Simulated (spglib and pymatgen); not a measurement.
Input:

```
CELL_PARAMETERS angstrom
      5.71045     0.00000     0.00000
     -2.85523     4.94539     0.00000
      0.00000     0.00000     4.60490
ATOMIC_POSITIONS crystal
  Sr 0.00000 0.00000 0.00000
  Ag 0.66667 0.33333 0.00000
  Ag 0.33333 0.66667 0.00000
  Ag 0.50000 0.00000 0.50000
  Ag 0.50000 0.50000 0.50000
  Ag 0.00000 0.50000 0.50000
```

Task: Find the space group, the conventional cell and the occupied Wyckoff positions.

Result: Hexagonal, point group 6/mmm, Pearson symbol hP6; the primitive cell holds 6 atoms. Sites, in one of the equivalent choices of origin:

Space group P6/mmm (No. 191); a = 5.710 Å, b = 5.710 Å, c = 4.605 Å, α = 90.00°, β = 90.00°, γ = 120.00°

```json
[
 {"atom": "Sr", "site": "1a", "symmetry": "6/mmm", "x": "0.0000", "y": "0.0000", "z": "0.0000"},
 {"atom": "Ag", "site": "2c", "symmetry": "-6m2", "x": "0.3333", "y": "0.6667", "z": "0.0000"},
 {"atom": "Ag", "site": "3g", "symmetry": "mmm", "x": "0.5000", "y": "0.5000", "z": "0.5000"}
]
```

Coordinates from mp-2410 of the Materials Project (computed, not measured). By spglib and pymatgen, symprec 0.01 Å.
